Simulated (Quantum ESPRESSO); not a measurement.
```
CELL_PARAMETERS angstrom
     -2.06795     2.06795     4.04558
      2.06795    -2.06795     4.04558
      2.06795     2.06795    -4.04558
ATOMIC_POSITIONS crystal
  F  0.76484 0.76484 0.00000
  F  0.23516 0.23516 0.00000
  F  0.50000 0.00000 0.50000
  F  0.00000 0.50000 0.50000
  Sn 0.00000 0.00000 0.00000
```

Cell and atoms were relaxed with PBE+D3(BJ) from Materials Project entry mp-2706, within its symmetry.

What does PBEsol (pw.x of Quantum ESPRESSO, ONCV potentials, scalar-relativistic) give for the electronic structure near the Fermi level?

The PBEsol gap is indirect, 3.08 eV, from X to Γ; the smallest direct gap is 3.30 eV. Spin-orbit splittings are left out.
